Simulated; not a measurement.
MgZn$_{2}$O$_{3}$ in space group P-3m1 (No. 164; Mg on 1a, Zn on 2d, O on 2d, O on 1b) at seven volumes, plane-wave PAW PBEsol, shape and atoms relaxed at each. One row is withheld.

```
V (Å³/atom)  P (GPa)  gap on the k-mesh (eV)
-----------  -------  ----------------------
8.721              ?                       ?
9.008          12.48                    2.24
9.296           5.73                    2.05
9.583          -0.01                    1.88
9.871          -4.89                    1.72
10.158         -9.06                    1.57
10.446        -12.60                    1.42
```

Task: Fit the shown pressures and predict the withheld one.

Result: P = (3/2)B₀(x^(7/2) − x^(5/2))[1 + (3/4)(B′ − 4)(x − 1)] with x = (V₀/V)^(2/3). Least squares on the six rows gives V₀ = 9.583 Å³/atom, B₀ = 176 GPa, B′ = 4.36. At V = 8.721, x = 1.0649 and P = 20.38 GPa. The run itself gave 20.43 GPa.

Task: Do the same for the gap.

Result: A parabola in y = ln(V/V₀) gives E_g = 1.88 + (-5.6)y + (3)y² eV; at y = -0.0943 that is 2.43 eV. The run gave 2.44 eV.

The workflow started from a Materials Project entry (that database holds measured and hypothetical structures alike); the Crystallography Open Database copy checked does not list it. With Mg and Zn taken as one species the cell has the higher symmetry Fm-3m, so it may be an ordered model of a mixed-site phase. Its standing as an ambient phase is unchecked. The cell was relaxed with PBEsol under the symmetry of its start; of distortions, only those at the zone centre were tested.

Potentials: the later of the program's two PAW sets.
